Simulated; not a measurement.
AgI:
```yaml
crystal:
  lattice:
    - [4.65065, 0.00000, 0.00000]
    - [-2.32532, 4.02758, 0.00000]
    - [0.00000, 0.00000, 7.59731]
  atoms:
    - { symbol: I, position: [0.33333, 0.66667, 0.00255] }
    - { symbol: I, position: [0.66667, 0.33333, 0.50255] }
    - { symbol: Ag, position: [0.33333, 0.66667, 0.62745] }
    - { symbol: Ag, position: [0.66667, 0.33333, 0.12745] }
```

Relaxed with r²SCAN.

Problem. Map the valence electron density (e/Å³), cut off at 1 on the plane through (0.333, 0.667, 0.003) spanned by u = [0, 0, 1] and v = [1, -1, 0] in lattice vectors, from DFT-r²SCAN with PAW potentials.

Solution. x is the fraction of u, y of v (the angle between them is 90°; rows are the nearest grid lines); atoms in the plane: I at (0.00, 0.00), I at (0.50, 0.33), Ag at (0.62, 0.00), Ag at (0.12, 0.33).
```
y \ x   0.000  0.0789  0.184  0.263  0.368  0.447  0.553  0.632  0.737  0.816  0.921   1.00
------  -----  ------  -----  -----  -----  -----  -----  -----  -----  -----  -----  -----
1.00     1.00    1.00  0.196  0.030  0.020  0.125   1.00   1.00   1.00  0.321   1.00   1.00
0.925    1.00   0.975  0.138  0.025  0.019  0.082   1.00   1.00  0.492  0.207  0.975   1.00
0.850   0.363   0.245  0.054  0.015  0.015  0.039  0.142  0.225  0.083  0.067  0.231  0.363
0.775   0.055   0.045  0.018  0.008  0.010  0.019  0.031  0.030  0.016  0.015  0.037  0.055
0.700   0.012   0.012  0.007  0.005  0.006  0.010  0.012  0.010  0.006  0.005  0.009  0.012
0.625   0.013   0.013  0.008  0.005  0.006  0.011  0.014  0.010  0.006  0.005  0.009  0.013
0.550   0.029   0.037  0.027  0.017  0.029  0.056  0.062  0.036  0.012  0.008  0.017  0.029
0.450   0.138   0.591  0.491  0.122  0.232  0.623  0.637  0.228  0.031  0.012  0.035  0.138
0.375   0.587    1.00   1.00  0.402  0.625   1.00   1.00  0.568  0.050  0.014  0.056  0.587
0.300   0.656    1.00   1.00  0.436  0.662   1.00   1.00  0.602  0.052  0.014  0.059  0.656
0.225   0.209   0.856  0.660  0.142  0.272  0.755  0.801  0.295  0.043  0.022  0.067  0.209
0.150   0.427   0.340  0.109  0.041  0.068  0.167  0.289  0.278  0.088  0.069  0.250  0.427
0.0750   1.00   0.996  0.144  0.027  0.024  0.093   1.00   1.00  0.487  0.208  0.977   1.00
0.000    1.00    1.00  0.196  0.030  0.020  0.125   1.00   1.00   1.00  0.321   1.00   1.00
```

The density is the valence pseudo-density with augmentation charge, so density and ELF within about 1 Å of a nucleus are not all-electron values.

Space group P6_3mc (wurtzite). Symmetry was held in the r²SCAN relaxation; of distortions, only those at the zone centre were tested. No spin polarisation was allowed. Scalar-relativistic: spin–orbit coupling is off unless named, which matters more the heavier the elements.

Potentials: the later of the program's two PAW sets.
